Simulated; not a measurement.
## Pressure against volume in HoCl3

The structure comes from a generated guess, relaxed at this level; another structure or a mixture of phases may lie lower.

The calculation used DFT PBE, scalar-relativistic, plane waves, PAW, and for the lanthanide a 4f-in-core norm-conserving potential. Settings of the last relaxation (8-atom cell): 690 eV, 6×6×4 k points, Gaussian smearing of 0.02 eV, no spin polarisation.

```
Ho Cl
1.0
     6.93609    0.00000    0.00000
    -3.46804    6.00683    0.00000
     0.00000    0.00000    6.97867
Ho Cl
2 6
Direct
  0.33333 0.66667 0.00000
  0.66667 0.33333 0.00000
  0.62445 0.00000 0.78590
  0.00000 0.62445 0.78590
  0.37555 0.37555 0.78590
  0.00000 0.37555 0.21410
  0.37555 0.00000 0.21410
  0.62445 0.62445 0.21410
```

The cell was set to several volumes, with shape and atoms relaxed at each where symmetry leaves them free. Pressure is positive in compression, and energies count from the lowest row.

```
row  V (Å³/atom)  P (GPa)  ΔE (meV/atom)  gap on mesh (eV)
  1       31.983     0.58            6.0              5.00
  2       33.074     0.36            2.9              5.09
  3       34.164        ?              ?                 ?
  4       35.254     0.10            0.3              5.21
  5       36.345     0.01            0.0              5.26
  6       37.435    -0.03            0.1              5.29
  7       38.526    -0.04            0.4              5.31
  8       39.979    -0.05            0.9              5.32
```

Task: Find B = −V·ΔP/ΔV from rows 4 and 6 and from rows 1 and 2, and from the two its slope B′ and its value B0 at zero pressure.

Result: Rows 4 and 6 give −(35.254 + 37.435)/2 × (-0.03 − (0.10))/(37.435 − 35.254) = 2.2 GPa at a mean pressure of 0.04 GPa. Rows 1 and 2 give −(31.983 + 33.074)/2 × (0.36 − (0.58))/(33.074 − 31.983) = 6.6 GPa at a mean pressure of 0.47 GPa. So B′ = (6.6 − 2.2)/(0.47 − (0.04)) = 10.23 and B0 = 2.2 − 10.23 × (0.04) = 1.8 GPa. A third-order Birch–Murnaghan fit to all the energies gives B0 = 1.7 GPa and B′ = 18.3.

Task: Estimate the pressure and energy of row 3.

Result: From row 5, V0 = 36.345 × (1 + (0.01)/1.8) = 36.547 Å³/atom. Murnaghan's form P = (B0/B′)·[(V0/V)^B′ − 1] gives (1.8/10.23) × [(36.547/34.164)^10.23 − 1] = 0.17 GPa; the computed pressure is 0.21 GPa, so the estimate is off by -0.04 GPa. The work of compression from row 4, with the mean of the two pressures, gives ΔE = 0.3 + (0.17 + 0.10)/2 × (35.254 − 34.164)/160.2 × 1000 = 1.2 meV/atom (1 eV/Å³ = 160.2 GPa); the computed value is 1.2 meV/atom.

Task: Fit the gap against pressure through the other rows and estimate it at the computed pressure of row 3.

Result: Over the 7 rows the mean pressure is 0.1329 GPa and the mean gap is 5.211 eV. The sums of products of deviations are S_xx = 0.3575 and S_xy = -0.1777, so the slope is -0.1777/0.3575 = -0.4971 (r = -0.99, rms misfit 0.01 eV). At 0.21 GPa the line gives 5.211 + (-0.4971) × (0.21 − 0.1329) = 5.17 eV. The computed value is 5.15 eV, so the line is off by +0.02 eV, no more than the largest miss among the fitted rows (0.02 eV).

No dispersion correction is applied, so the spacing and binding between layers, chains or molecules are poorly described. Kohn–Sham gaps at this level usually fall short of measured ones. All volumes keep the k mesh of the relaxed cell. A later test with randomly moved atoms came back to the same energy, though modes that don't fit the test's cell weren't probed.

The lanthanide is trivalent by construction, without f bands, f moments or other valences.

Wall-clock times with 8 atoms in the input, where recorded: PBE cell relaxation (2 runs), 2.6 to 3.9 min each; PBE fixed-volume relaxation (7 runs), 5.1 to 7.4 min each. They ran on one thread of Intel Xeon at 2.5 GHz (Skylake/Cascade Lake). Launch command: `dft run input.yaml --threads 1 --pin off --max-ram 2816MiB --backend cpu --events-out ev --progress --plain --runs-dir out`. This isn't a like-for-like benchmark. The hosts were shared, so the times are rough. The program was a development build.
